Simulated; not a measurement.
Property card for BaGaSiH

BaGaSiH:
```yaml
crystal:
  lattice:
    - [4.21031, 0.00000, 0.00000]
    - [-2.10515, 3.64623, 0.00000]
    - [0.00000, 0.00000, 5.03273]
  atoms:
    - { symbol: Ba, position: [0.00000, 0.00000, 0.99879] }
    - { symbol: Ga, position: [0.66667, 0.33333, 0.53741] }
    - { symbol: Si, position: [0.33333, 0.66667, 0.45700] }
    - { symbol: H, position: [0.66667, 0.33333, 0.88050] }
```

Space group P3m1 (No. 156); conventional cell a = b = 4.2103 Å, c = 5.0327 Å, α = β = 90.00°, γ = 120.00°.

Method: the unnamed program at the LDA level (PAW). Geometry: relaxed at this level of theory. Other levels are named where they apply.

Cell and energy:

```yaml
volume_per_atom: 19.32 Å³
density: 5.08 g/cm³
Formation energy from the elements (no fitted shifts): -0.52 eV/atom
```

Electronic structure:

```yaml
band_gap: 0.41 eV (indirect)
valence_band_maximum: on the H–A line, 95 % of the way from H
conduction_band_minimum: off the standard path, at k = (0.000, 0.461, -0.125)
smallest_direct_gap_on_the_standard_path: 0.94 eV
electron_effective_mass: 0.14, 0.36, 1.1 mₑ (principal values)
Weight of the conduction-edge state by species (Voronoi cells): Si 36 %, Ga 33 %, Ba 22 %, H 9 %
hole_effective_mass: 0.23, 0.56, 4.4 mₑ (principal values)
Weight of the valence-edge state by species (Voronoi cells): Si 52 %, H 25 %, Ba 13 %, Ga 9 %
```

Mechanics:

```yaml
Bulk modulus (Birch–Murnaghan fit): 539 kbar
Pressure derivative B′: 4.0
Elastic constants (relaxed ions, GPa): C11 = 144, C12 = 27.9, C13 = 31.4, C14 = -20.3, C33 = 70.2, C44 = 49.0
mechanical_stability: stable (all eigenvalues of C positive)
hill_bulk_and_shear_moduli: 57.0 and 44.7 GPa
Young's modulus: 106 GPa
Poisson's ratio: 0.19
debye_temperature_from_the_elastic_constants: 363 K
Piezoelectric stress constants (proper, relaxed ions, C/m²): e15 = e24 = -0.24, e16 = e21 = 0.17, e22 = -0.17, e31 = e32 = 0.48, e33 = 0.15
```

Dielectric response:

```yaml
Electronic dielectric constant ε∞ (DFPT): 18.9 (xx = yy), 14.7 (zz)
Static dielectric constant ε0 (ions relaxed, cell fixed): 22.4 (xx = yy), 21.5 (zz)
Born charges (a third of the trace): Ba +1.93, Ga +1.84, Si -2.28, H -1.48 e
```

Phonons:

```yaml
Highest zone-centre frequency (without LO–TO term): 1165 cm^-1
zone_centre_stability: no imaginary mode at Γ
dynamical_stability_on_the_path: stable (no imaginary branch)
zero_point_energy: 70.2 meV/atom
Vibrational entropy at 300 K: 26.7 J/(K·mol of atoms)
```

The workflow started from a Materials Project entry (that database holds measured and hypothetical structures alike); the Crystallography Open Database files this formula in space group No. 156, but the cells were not matched. Its standing as an ambient phase is unchecked. The LDA relaxation kept the symmetry of its start. The references are the lowest solids computed at this level, not always the standard phases (solids in place of the gases). Scalar-relativistic: spin–orbit coupling is off unless named, which matters more the heavier the elements.

Potentials: the later of the program's two PAW sets.
